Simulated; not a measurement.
Fe₂Ge:
```xyz
6
Lattice="4.1485 0.0000 0.0000 -2.0742 3.5927 0.0000 0.0000 0.0000 4.9964" Properties=species:S:1:pos:R:3 pbc="T T T"
Fe     0.0000     0.0000     0.0000
Fe     0.0000     0.0000     2.4982
Fe     2.0742     1.1976     3.7473
Fe     0.0000     2.3951     1.2491
Ge     2.0742     1.1976     1.2491
Ge     0.0000     2.3951     3.7473
```
The run started spin-polarised and ended ferromagnetic.

Relaxed with r²SCAN.

Question: Map the electron localisation function on the plane through (0.000, 0.000, 0.000) spanned by u = [0, 0, 1] and v = [1, -1, 0] in lattice vectors, from plane-wave PAW r²SCAN.

Answer: x is the fraction of u, y of v (the angle between them is 90°; rows are the nearest grid lines); atoms in the plane: Fe at (0.00, 0.00), Fe at (0.50, 0.00), Fe at (0.75, 0.67), Fe at (0.25, 0.33), Ge at (0.25, 0.67), Ge at (0.75, 0.33).
```
|99753232246899864223235799|
|76531232124577642123223577|
|54211232112345431233212355|
|11113444321111223344432211|
|22234555543222233332333322|
|44544433444543211222211234|
|45443222334443212344432124|
|44431000023443125799863124|
|44431000013443125799863124|
|44432000124443123577642124|
|34444444444443211222211123|
|33444444444433222222222223|
|32222222222233444444444433|
|32111222211234444444444443|
|42124677532134442100023444|
|42136899752134431000013444|
|42136899752134432000013444|
|42123444321234443322234454|
|43211222211234544433444544|
|22333323333222234555543222|
|11223444332211112344431111|
|55321233213454321123211245|
|77532232124677542123213567|
|99753232246899864223235799|
```
Scale: ten equal steps from 0.002 (start of '0') to 0.893 (end of '9'), in the order '0123456789'; x runs from 0.000 to 1.00, y from 0.000 (bottom) to 1.00 (top).

The density is the valence pseudo-density with augmentation charge, so density and ELF within about 1 Å of a nucleus are not all-electron values.

Space group P6_3/mmc. The workflow started from a Materials Project entry (that database holds measured and hypothetical structures alike); the Crystallography Open Database copy checked does not list it. Whether it is the stable phase at ambient conditions was not checked. The r²SCAN relaxation kept the symmetry of its start; its stability against distortions is not shown here. The final state is ferromagnetic, the only order run, not a proven ground state. Other orbital occupations within this spin state were not tried. For itinerant 3d metals, meta-GGAs of the SCAN family and hybrids are commonly reported to give too large moments.

Potentials: the later of the program's two PAW sets.
